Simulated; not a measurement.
## Ti4H3: balancing the decomposition

All numbers below come from DFT PBE, scalar-relativistic, plane waves, PAW. Settings: cutoff 420 eV, Γ-centred meshes spaced at most about 0.3 Å⁻¹, and about 0.25 Å⁻¹ or finer for metals (2π included), Gaussian smearing. No spin polarisation.

Energies over the elements count from the elements' standard structures at the same level (H₂ as a molecule), with no fitted energy shifts.

These are static total energies at zero pressure. With hydrogen, zero-point motion can shift formation energies by some tens of meV/atom.

A trial structure of Ti4H3 (reached from: random cell; relaxed: space group I-43m (No. 217), a = 5.325 Å) has a formation energy of 0.090 eV/atom. At its composition the lowest mixture among the elements and 6 reference phases computed alike (others may be missing) consists of these:

| phase | source | ΔE_f (eV/atom) |
| --- | --- | --- |
| Ti (solid) | element | -0.005 |
| TiH2 (I4/mmm) | Materials Project | -0.494 |

The lowest database cell of Ti (-0.005) lies slightly below the reference, hence the non-zero entry.

Problem. Write the balanced decomposition and find its energy per atom, per formula unit and per mole of formula units.

Solution. Balancing Ti and H gives 2 Ti4H3 → 5 Ti + 3 TiH2. The left side holds 14 atoms, and the products take 5/14 (Ti) and 9/14 (TiH2) of them. The mixture therefore lies at 5/14 × (-0.005) + 9/14 × (-0.494) = -0.319 eV/atom. The reaction energy is -0.319 − (0.090) = -0.409 eV/atom. Times 7 atoms that is -2.863 eV per Ti4H3, and times 96.485 it is -276 kJ per mole of Ti4H3. Decomposition is downhill, so the trial structure is unstable against this mixture.
